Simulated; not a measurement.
SnF and its competing phases

All numbers below come from an electronic-structure code, DFT PBE, scalar-relativistic, plane waves, PAW. Settings: cutoff 420 eV, Γ-centred meshes spaced at most about 0.3 Å⁻¹, and about 0.25 Å⁻¹ or finer for metals (2π included), Gaussian smearing. No spin polarisation.

Energies over the elements count from the elements' standard structures at the same level (F₂ as a molecule), with no fitted energy shifts. The references include grey tin.

All energies are static (0 K, no zero-point motion). In SnF Pm-3m an odd number of electrons in the primitive cell allows no gap without spin; a larger cell or a magnetic state could open one.

The competitors are the elements and 4 reference phases of this chemical system (from databases or known types: Sn3F8, SnF2, SnF3, SnF4), relaxed at the same level; other known phases may be missing.

The candidate was reached from: BePd type (Pm-3m).

Space group Pm-3m (No. 221). a = 3.322 Å, b = 3.322 Å, c = 3.322 Å, α = 90.00°, β = 90.00°, γ = 90.00°
| atom | site | symmetry | x | y | z |
| --- | --- | --- | --- | --- | --- |
| Sn | 1b | m-3m | 0.5000 | 0.5000 | 0.5000 |
| F | 1a | m-3m | 0.0000 | 0.0000 | 0.0000 |

The lowest competing mixture at this composition:

```csv
phase,space group,source,share of atoms,ΔE_f (eV/atom)
Sn,-,element,0.2500,0.000
SnF2,P2_12_12_1 (No. 19),Materials Project,0.7500,-2.265
```

Question: What are the hull's energy here, the candidate's formation energy and its margin?

Answer: The hull lies at -1.699 eV/atom, the weighted sum of the last column. The candidate has -1.063 eV/atom, which is 0.64 eV/atom above it. The candidate matches no cell in the subsets of the Crystallography Open Database and the Materials Project at hand. The margin is far too high for a likely synthesis. It has the caesium chloride type.
